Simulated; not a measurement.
Sc2SiB2 (P-6m2), relaxed with PBEsol (plane waves, PAW): a = 3.1310 Å, b = 3.1310 Å, c = 7.7426 Å, α = 90.00°, β = 90.00°, γ = 120.00°.

| Quantity | Value |
|---|---|
| ΔH_f (eV/atom) | -0.74 |
| B₀ by P(V) fit (GPa) | 139 |

Question: The same phase is relaxed and computed with PBE in the same code. What are the cell and these values now?

Answer: a = b = 3.156 Å, c = 7.811 Å, α = β = 90.00°, γ = 120.00°.

- ΔH_f (eV/atom): -0.69
- B₀ by P(V) fit (GPa): 132

Typed or built starts, not in the databases checked: Sc2SiB2, P-6m2 (Sc on 2h, Si on 1a, B on 1b, B on 1f). All cells were relaxed under the symmetry of their starts (and spin orders); stability against distortions was not tested throughout. Named crystals with no word on spin ran without spin polarisation.

Potentials: the earlier of the program's two PAW sets. The files were generated under PBE; for other functionals the program regenerates the frozen cores, and for LDA and PBEsol the local potential too.

The program is a plane-wave DFT code.

Formation energies count from the lowest solids of the elements computed at the same level, not from gases.
